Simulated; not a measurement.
Consider the following.

CsICl2:
Space group R-3m, hexagonal axes (No. 166); a = 6.350 Å, b = 6.350 Å, c = 12.462 Å, α = 90.00°, β = 90.00°, γ = 120.00°

```csv
atom,site,symmetry,x,y,z
Cs,3a,-3m,0.0000,0.0000,0.0000
I,3b,-3m,0.0000,0.0000,0.5000
Cl,6c,3m,0.0000,0.0000,0.2946
```
(The calculation used a cell of 4 atoms; values per cell refer to that cell.)

This is the r²SCAN-relaxed structure.

Problem. All from plane-wave PAW r²SCAN, unless another level is named. Predict the gap with spin–orbit coupling.

Solution. 2.44 eV.

Problem. And the HSE06 gap on the r²SCAN cell?

Solution. 3.34 eV.

Problem. Give the hole effective mass.

Solution. 0.84, 1.6, 5.1 mₑ (principal values).

Problem. And the electron effective mass?

Solution. 0.48, 2.8, 2.8 mₑ (principal values).

The first step of the workflow began from a Materials Project structure, measured or hypothetical; the Crystallography Open Database files this formula in space group No. 166, but the cells were not matched. Whether it is the stable phase at ambient conditions was not checked. The cell was relaxed with r²SCAN under the symmetry of its start; its stability against distortions is not shown here. Scalar-relativistic: spin–orbit coupling is off unless named, which matters more the heavier the elements.

Potentials: the later of the program's two PAW sets.
